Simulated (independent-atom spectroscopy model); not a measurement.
## V₂Ni₂₁B₆: electron backscattering and penetration

Material: V₂Ni₂₁B₆, density 8.395 g/cm³ (from a DFT-relaxed cell). Monte Carlo simulation with 6000 electron tracks, free-atom Dirac elastic cross sections and the Joy-Luo stopping power; no straggling, secondaries or channelling.

Beam tilt 30° from the normal.

```
beam (keV)  backscatter coefficient  mean exit energy / beam energy  depth holding 99 % of tracks (nm)  median deposition depth (nm)  radius holding 90 % of exits (nm)
         2                     0.32                            0.69                                 27                           7.8                                 14
        10                     0.33                            0.69                                320                            96                                190
        50                     0.32                            0.69                               4800                          1500                               3000
```

Run: 1.7 s of CPU time on 1 thread of Intel(R) Xeon(R) Processor @ 2.60GHz (shared host), peak memory 0.87 GiB.
